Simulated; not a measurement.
## The Ra–Si convex hull from a few structure types

Level of theory: DFT, PBEsol, scalar-relativistic, spin polarisation where moments were expected; plane waves to 600 eV with PAW datasets, Gaussian smearing of 0.05 eV.

Each composition is taken in the lowest of the structure types tried and kept, relaxed to zero pressure.

Q: Which of these cells lie on the convex hull that they form with the elements, and how far above it do the rest lie?
- Ra2Si, the antifluorite start (final group Fm-3m), E_f = -0.162 eV/atom
- RaSi2, the substituted BaSi2 cell (P-3m1) start (final group P-3m1), E_f = -0.291 eV/atom
- RaSi3, the AuCu3-type start (final group Pm-3m), E_f = 0.499 eV/atom

A: On the hull of this list: Ra2Si, RaSi2.
| phase | started as | fraction of Si | E_f (eV/atom) | above this hull (meV/atom) | V (Å³/atom) | gap (eV) |
| --- | --- | --- | --- | --- | --- | --- |
| Ra2Si | antifluorite | 0.333 | -0.162 | 0 | 43.20 | semimetal (overlap 0.2) |
| RaSi2 | substituted BaSi2 cell (P-3m1) | 0.667 | -0.291 | 0 | 25.96 | metal |
| RaSi3 | AuCu3-type | 0.750 | 0.499 | 717 | 23.49 | metal |

Worked for RaSi3 (fraction 0.750): its neighbours on the hull are RaSi2 (0.667) and Si (1.000). By the lever rule a mixture of the same composition has 75 % of its atoms in RaSi2 and 25 % in Si, with energy 3/4 × (-0.291) + 1/4 × (0.000) = -0.2182 eV/atom. RaSi3 in this structure (AuCu3-type start) has 0.499 eV/atom, so at 0 K this cell would gain 717 meV/atom by parting into the two. The deepest point listed is RaSi2, at -0.29 eV/atom (-28 kJ per mole of atoms).

The heights belong to these structures, most of them trial ones, not to the formulas: a lower structure of the same formula would bring its entry down, perhaps onto the hull, while missing compounds would lift the others. So a place on this hull is no proof of stability, nor a place above it proof that the compound can't form. The heavy elements are treated without spin–orbit coupling. The PAW datasets were made for PBE. Semimetal marks a closed-shell electron count whose filled and empty bands touch or overlap (in eV, over the k-mesh); semilocal functionals overstate such overlaps, so the smaller ones may in fact be gaps. E_f is the formation energy from the elements run alike, at 0 K, without zero-point energy; it is good to about 0.01 eV/atom as a calculation.

All runs used the PAW datasets of the set soft_2.

Wall-clock times: PBEsol single point (11 runs, 3 to 4 atoms), 2.2 to 24 s each; PBEsol fixed-volume relaxation (4 runs, 3 atoms), 13 to 15 s each. They ran on 4 threads of Arm Neoverse V1 (where recorded). This isn't a like-for-like benchmark. Some hosts were shared with other jobs. The program was a development build.
